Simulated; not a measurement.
## CrCl4: competing structures

Method: DFT PBE, scalar-relativistic, plane waves, PAW. All cells share a 420 eV cutoff and Γ-centred k meshes spaced at most about 0.3 Å⁻¹ (about 0.25 or finer for metals, 2π included). Spin is collinear in cells that carry moments; the others ran without spin or lost their moments.

Formation energies are uncorrected and refer to the elements' standard structures at the same level (Cl₂ as a molecule).

All energies are static (0 K, no zero-point motion). Larger cells and other orderings weren't all tried, so the list isn't exhaustive. No dispersion correction is applied, so the spacing and binding between layers, chains or molecules are poorly described (P-43m at 43.9 Å³/atom, I-43m, F-43m, Cmmm, P-62m and others), and this can change margins and order among such cells. Kohn–Sham gaps at this level usually fall short of measured ones. In such compounds of Cr a zero gap at this level may well be an artefact, since no Hubbard U is applied. Another magnetic order may lie lower.

Invented guesses were relaxed alike, and ends that match in structure, energy and magnetic state were merged. ΔE counts from the first row. Coordination counts Cl atoms around Cr (those within 1.25 times the shortest such distance or 1.15 times the sum of covalent radii, 1.27 where that leaves under three; a plus sign parts nearer from farther groups). The ends were matched against large subsets of the Crystallography Open Database and the Materials Project, so a missing match doesn't prove that a structure is unreported.

```
#       reached from  type and space group  atoms  Å³/atom  coordination  ΔE (meV/atom)  gap on mesh (eV)           moments  in databases
1  SnI4 type (P-43m)       P-43m (No. 215)      5     43.9          Cr 4              0              1.14  parallel, 1.6 μB      no match
2  SiF4 type (I-43m)       I-43m (No. 217)      5     45.9          Cr 4              1              1.24  parallel, 1.6 μB      no match
3   SO4 type (F-43m)       F-43m (No. 216)      5     60.3          Cr 4              2              1.11  parallel, 1.6 μB      no match
4  OsCl4 type (Cmmm)         Cmmm (No. 65)      5     29.4          Cr 6             93              0.00  parallel, 2.0 μB      no match
5        random cell       P-62m (No. 189)      5     39.8        Cr 3+2            116              0.49  parallel, 1.7 μB      no match
6  SnI4 type (P-43m)       P-43m (No. 215)      5     37.5          Cr 4            179              0.00              none      no match
```

The first two are tied within the noise. The first: Space group P-43m (No. 215), cubic, a = 6.034 Å. Around Cr lie 4 Cl at 2.11 Å; Cl has 1 Cr at 2.11 Å. Its energy over the elements is −0.976 eV/atom. A negative formation energy is needed for stability but isn't enough: competing phases decide. An observed structure of this formula, if there is one, may be missing.

```xyz
5
Lattice="6.0341 0.0000 0.0000 0.0000 6.0341 0.0000 0.0000 0.0000 6.0341" Properties=species:S:1:pos:R:3 pbc="T T T"
Cr    0.0000    0.0000    0.0000
Cl    1.2201    1.2201    1.2201
Cl    4.8140    4.8140    1.2201
Cl    1.2201    4.8140    4.8140
Cl    4.8140    1.2201    4.8140
```

The second: Space group I-43m (No. 217), cubic, a = 7.712 Å. Around Cr lie 4 Cl at 2.11 Å; Cl is surrounded by 1 Cr at 2.11 Å. Counting Cl atoms around Cr, the first and the second both have Cr 4. Cells relaxed within their symmetry can be saddle points.
